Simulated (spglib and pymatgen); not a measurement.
Space group I4/mmm (No. 139); a = b = 3.8508 Å, c = 9.4652 Å, α = β = γ = 90.00°

| atom | site | symmetry | x | y | z |
|---|---|---|---|---|---|
| Li | 2a | 4/mmm | 0.0000 | 0.0000 | 0.0000 |
| Cu | 4d | -4m2 | 0.0000 | 0.5000 | 0.2500 |
| P | 4e | 4mm | 0.0000 | 0.0000 | 0.3873 |

**Question.** Decompose the zone-centre vibrations into irreducible representations and say which are IR or Raman active.

**Answer.** Point group 4/mmm, 5 atoms in the primitive cell, 15 modes. Γ = A1g + B1g + 2Eg + 3A2u + 3Eu. Acoustic: A2u + Eu. IR active: 2A2u + 2Eu. Raman active: A1g + B1g + 2Eg. Silent: none. (Labels as in phonopy's character tables, standard setting.)

**Question.** Which tensor components does the point group allow?

**Answer.** 
```
Item                                                                                    Value
------------------------  -------------------------------------------------------------------
Point group                                                                             4/mmm
Centre of inversion                                                                       yes
Chiral (Sohncke) group                                                                     no
Spontaneous polarisation                                                            forbidden
Dielectric tensor                                       2 independent; non-zero ε11, ε22, ε33
Piezoelectric tensor                                                                 all zero
Elastic tensor            6 independent; non-zero C11, C12, C13, C22, C23, C33, C44, C55, C66
```

(Cartesian frame: a along x, b in the xy plane; Voigt indices.)

The structure is the DFT-relaxed one (GGA, GGA+U or r2SCAN) of Materials Project entry mp-7298. Analysis: spglib and pymatgen, 0.01 Å.
